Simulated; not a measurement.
Starting cell, TiSi2 (C54 type, space group Fddd):

```xyz
6
Lattice="0.0000 4.0901 4.2499 2.3801 0.0000 4.2499 2.3801 4.0901 0.0000" Properties=species:S:1:pos:R:3 pbc="T T T"
Si     2.3801     5.4294     4.2499
Si     2.3801     2.7508     4.2499
Si     3.5701     4.7959     6.3749
Si     3.5701     7.4745     6.3749
Ti     0.0000     0.0000     0.0000
Ti     1.1900     2.0451     2.1250
```

In each cell atom 6 (Ti, nearest neighbour Si at 2.536 Å; its periodic images, 4.7 Å or more away, move with it) moves by s·(0.000, 0.000, 1.000) (along Cartesian z), the rest being held.

These are PBEsol (plane waves to 420 eV, PAW, scalar-relativistic) values and carry that method's errors. k mesh 10×10×10 (Γ-centred), Fermi-Dirac smearing 0.05 eV. E stands for the smeared free energy. With partly filled bands, energies and forces of such displacements shift with the k mesh and the smearing. TiSi2 is run without spin polarisation. TiSi2 was relaxed with its symmetry unable to fall. The zero of ΔE is the undisplaced structure. The last digit holds for this mesh only.

```
s (Å)   ΔE (meV/cell)
------  -------------
-0.510         2285.4
-0.408         1396.0
-0.306          754.6
-0.204          325.4
-0.102           79.9
0.000             0.0
0.102            79.9
0.204           325.4
0.306           754.6
0.408          1396.0
0.510          2285.4
```

Question: What force constant k = d²E/ds² at s = 0 does the table give?

Answer: 15 eV/Å². It is the second difference of the nearest points, corrected with the next pair.

Question: With k = 15.25 eV/Å² from the forces, is the well harmonic out to s = 0.510 Å?

Answer: ½ks² = 1984 meV/cell against the computed 2285 meV/cell, so the well is stiffer than harmonic there.

(A displaced cell: forces are minus the slopes of the energy, force constants its curvatures, and phonons follow from these.)
